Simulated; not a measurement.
Given:

BaTbO₃:
```cif
data_Ba2O6Tb2
_chemical_formula_sum 'Ba2 O6 Tb2'
_space_group_name_H-M_alt 'P 1'
_space_group_IT_number 1
_cell_length_a 6.06832
_cell_length_b 6.06832
_cell_length_c 6.06832
_cell_angle_alpha 60.000
_cell_angle_beta 60.000
_cell_angle_gamma 60.000
loop_
_space_group_symop_operation_xyz
  'x, y, z'
loop_
_atom_site_label
_atom_site_type_symbol
_atom_site_fract_x
_atom_site_fract_y
_atom_site_fract_z
_atom_site_occupancy
Ba1 Ba 0.25000 0.25000 0.25000 1
O1 O 0.75000 0.25000 0.25000 1
O2 O 0.75000 0.25000 0.75000 1
O3 O 0.75000 0.75000 0.25000 1
Tb1 Tb 0.00000 0.00000 0.00000 1
Ba2 Ba 0.75000 0.75000 0.75000 1
O4 O 0.25000 0.75000 0.75000 1
O5 O 0.25000 0.75000 0.25000 1
O6 O 0.25000 0.25000 0.75000 1
Tb2 Tb 0.50000 0.50000 0.50000 1
```
Starting moments (μB, in the order of the atoms Ba O O O Tb Ba O O O Tb): 0.0 0.0 0.0 0.0 5.9 0.0 0.0 0.0 0.0 -5.9.

This is the PBEsol-relaxed structure.

Question: All from PBEsol (plane waves, PAW), unless another level is named. Give the weight of the valence-edge state by species (Voronoi cells).

Answer: O 98 %.

Question: Predict the valence-band maximum.

Answer: at Γ.

Question: What about the weight of the conduction-edge state by species (Voronoi cells)?

Answer: Tb 98 %.

Space group Pm-3m (cubic perovskite). The workflow started from an entry of the Crystallography Open Database (COD), which files this formula under 3 space groups. Its standing as an ambient phase is unchecked. The PBEsol relaxation kept the symmetry of its start, as lowered by the spin order; its stability against distortions is not shown here. Spin order of the final state: antiferromagnetic, chosen from 4 collinear starts compared on coarse meshes (ties went to the first, and starts can fall back to one state), not a proven ground state. The 4f shell is in the valence, and the state reached may lie above the lowest one. No Hubbard U is applied. Point labels and valley counts follow the cell and symmetry of the run, lower than the named group. Spin–orbit coupling is left out wherever it is not named.

Potentials: the later of the program's two PAW sets.
